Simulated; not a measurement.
Input:

SnO:
```cif
data_OSn
_chemical_formula_sum 'Sn1 O1'
_space_group_name_H-M_alt 'P 1'
_space_group_IT_number 1
_cell_length_a 4.35895
_cell_length_b 4.35895
_cell_length_c 4.35895
_cell_angle_alpha 44.820
_cell_angle_beta 44.820
_cell_angle_gamma 44.820
loop_
_space_group_symop_operation_xyz
  'x, y, z'
loop_
_atom_site_label
_atom_site_type_symbol
_atom_site_fract_x
_atom_site_fract_y
_atom_site_fract_z
_atom_site_occupancy
Sn1 Sn 0.21152 0.21152 0.21152 1
O1 O 0.78848 0.78848 0.78848 1
```

This is the PBEsol-relaxed structure.

Question: All from DFT-PBEsol with PAW potentials, unless another level is named. Give the static dielectric constant ε0 (ions relaxed, cell fixed).

Answer: 27.0 (xx = yy), 9.13 (zz).

Question: Give the Born charges (a third of the trace).

Answer: Sn +2.28, O -2.28 e.

Question: Next, the electronic dielectric constant ε∞ (DFPT)?

Answer: 19.2 (xx = yy), 7.49 (zz).

Space group R3m. A made-up cell: these elements were put on the sites of a structure type; neither database checked (COD, Materials Project) lists it. It is not the phase usual at ambient conditions (space group No. 129). The cell was relaxed with PBEsol under the symmetry of its start; of distortions, only those at the zone centre were tested. Spin–orbit coupling is left out wherever it is not named.

Potentials: the later of the program's two PAW sets.
